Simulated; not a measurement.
The relaxed structure here is a generated cell of Hg: the first start was made by a random draw of sites in a space group, and the end was not matched to a known phase here, so it may be hypothetical.

A relaxed structure of Hg. Space group I4/mmm (No. 139). These are PBE (plane waves to 420 eV, PAW, scalar-relativistic) values and carry that method's errors.

```cif
data_Hg
_chemical_formula_sum 'Hg1'
_space_group_name_H-M_alt 'P 1'
_space_group_IT_number 1
_cell_length_a 3.59888
_cell_length_b 3.59888
_cell_length_c 3.59888
_cell_angle_alpha 127.347
_cell_angle_beta 127.347
_cell_angle_gamma 77.686
loop_
_space_group_symop_operation_xyz
  'x, y, z'
loop_
_atom_site_label
_atom_site_type_symbol
_atom_site_fract_x
_atom_site_fract_y
_atom_site_fract_z
_atom_site_occupancy
Hg1 Hg 0.50000 0.50000 0.00000 1
```

- Volume per atom = 28.56 Å³
- Density = 11.66 g/cm³
- Shortest distances = Hg–Hg 3.19 Å
- k-mesh = 20×20×20

No spin polarisation in the result.

The run could not lose the symmetry of its start: the end is stationary, and may be a saddle point rather than a minimum.
